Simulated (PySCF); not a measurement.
A molecule has these computed properties:

```
Quantity                                                                                              Value
-----------------------------------------------------------------------------------------------  ----------
mean static polarisability (PBE/def2-TZVP, PySCF; gas phase, geometry B3LYP-D3(BJ)/def2-SVP)     83.1 bohr³
orbital gap (M06-2X/def2-TZVP, PySCF; gas phase, geometry B3LYP-D3(BJ)/def2-SVP)                    8.98 eV
highest occupied level (PBE/def2-TZVP, PySCF; gas phase, geometry B3LYP-D3(BJ)/def2-SVP)           -7.45 eV
mean static polarisability (M06-2X/def2-TZVP, PySCF; gas phase, geometry B3LYP-D3(BJ)/def2-SVP)  79.2 bohr³
dipole moment (M06-2X/def2-TZVP, PySCF; gas phase, geometry B3LYP-D3(BJ)/def2-SVP)                   1.37 D
orbital gap (PBE/def2-TZVP, PySCF; gas phase, geometry B3LYP-D3(BJ)/def2-SVP)                       4.43 eV
dipole moment (PBE/def2-TZVP, PySCF; gas phase, geometry B3LYP-D3(BJ)/def2-SVP)                      1.22 D
highest occupied level (M06-2X/def2-TZVP, PySCF; gas phase, geometry B3LYP-D3(BJ)/def2-SVP)        -9.98 eV
```

Q: To which candidate do these values belong?
A. H7GeNSi2 (SMILES [NH]1[SiH2][SiH2][GeH2]1)
B. HBr2ClGe (SMILES [Cl][GeH]([Br])[Br])
C. HF3GeO (SMILES [OH][Ge]([F])([F])[F])
D. C4H6ClF (SMILES C/C(F)=C(\C)Cl)

A: B, HBr2ClGe (SMILES [Cl][GeH]([Br])[Br]). The others differ: HF3GeO (SMILES [OH][Ge]([F])([F])[F]) has orbital gap 6.38 eV (PBE/def2-TZVP, PySCF; gas phase, geometry PBE0-D3(BJ)/def2-SVP) and highest occupied level -8.80 eV (PBE/def2-TZVP, PySCF; gas phase, geometry PBE0-D3(BJ)/def2-SVP); H7GeNSi2 (SMILES [NH]1[SiH2][SiH2][GeH2]1) has dipole moment 0.65 D (PBE/def2-TZVP, PySCF; gas phase, geometry ωB97X-D3(BJ)/def2-SVP) and highest occupied level -5.89 eV (PBE/def2-TZVP, PySCF; gas phase, geometry ωB97X-D3(BJ)/def2-SVP); C4H6ClF (SMILES C/C(F)=C(\C)Cl) has dipole moment 2.82 D (PBE/def2-TZVP, PySCF; gas phase, geometry PBE-D3(BJ)/def2-SVP) and highest occupied level -5.60 eV (PBE/def2-TZVP, PySCF; gas phase, geometry PBE-D3(BJ)/def2-SVP).
